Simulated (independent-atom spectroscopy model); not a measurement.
Calculated for a thin film: kinematic factor at the mean atomic weight, Rutherford cross section in the laboratory frame with L'Ecuyer screening, area = atoms × cross section. Energy loss, isotope splitting and nuclear resonances are left out, resolution is ideal, and atoms about as light as the ion give no peak. Conditions: 2.3 MeV ⁴He ions, scattering angle 170°.

Question: Which composition gives this spectrum?

| energy (keV) | relative intensity |
| --- | --- |
| 2061 | 29.4 |
| 2081 | 100.0 |

In this model the signal per atom, relative to the largest, is 0.881 for the peak at 2061, 1.00 for the peak at 2081.

A. TbPm₃
B. Tb₂Pm
C. Tb₃Pm₂
D. Tb₃Pm

Answer: D. Assignments: 2061 Pm, 2081 Tb. Intensity over signal per atom gives Pm 29.4/0.881 ≈ 33, Tb 100.0/1.00 ≈ 100, in the ratio 1 : 3.
